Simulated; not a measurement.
A starting guess for Co₅Ge₇:

```xyz
12
Lattice="-3.9347 3.9347 2.9842 3.9347 -3.9347 2.9842 3.9347 3.9347 -2.9842" Properties=species:S:1:pos:R:3 pbc="T T T"
Ge     1.6903    -1.6903     2.9304
Ge     2.2444     2.2444    -0.0538
Ge    -1.6903     1.6903     2.9304
Ge     1.6903     1.6903     2.9304
Ge     3.9347     0.0000     0.4955
Ge     0.0000     3.9347     0.4955
Ge     0.0000     0.0000     0.5813
Co     2.0080     3.9347     1.9241
Co     3.9347    -2.0080     1.9241
Co    -2.0080     3.9347     1.9241
Co     3.9347     2.0080     1.9241
Co     0.0000     0.0000     2.9669
```

Spin-polarised; directions of the starting spins, atom by atom: 0 0 0 0 0 0 0 ↑ ↑ ↑ ↑ ↑.

Question: What pressure and largest force component does plane-wave PAW PBE find here?

Answer: -10.2 GPa and 0.29 eV/Å.

Question: Cell and atoms are relaxed under the start's symmetry. What changes?

Answer: The volume shrinks by 8.4 % and the energy changes by -47 meV/atom; space group I4mm. Structure at the end of this first relaxation, on a coarse k-mesh:
```xyz
12
Lattice="-3.8176 3.8176 2.9032 3.8176 -3.8176 2.9032 3.8176 3.8176 -2.9032" Properties=species:S:1:pos:R:3 pbc="T T T"
Ge     1.6397    -1.6397     2.8656
Ge     2.1779     2.1779    -0.0376
Ge    -1.6397     1.6397     2.8656
Ge     1.6397     1.6397     2.8656
Ge     3.8176     0.0000     0.4631
Ge     0.0000     3.8176     0.4631
Ge     0.0000     0.0000     0.5855
Co     1.9720     3.8176     1.8625
Co     3.8176    -1.9720     1.8625
Co    -1.9720     3.8176     1.8625
Co     3.8176     1.9720     1.8625
Co     0.0000     0.0000     2.8825
```

The start of the workflow was typed in or built on a structure type; neither database checked (COD, Materials Project) lists it. Its standing as an ambient phase is unchecked. The cell was relaxed with PBE under the symmetry of its start; its stability against distortions is not shown here. The workflow began spin-polarised and lost its moments.

Potentials: the later of the program's two PAW sets.
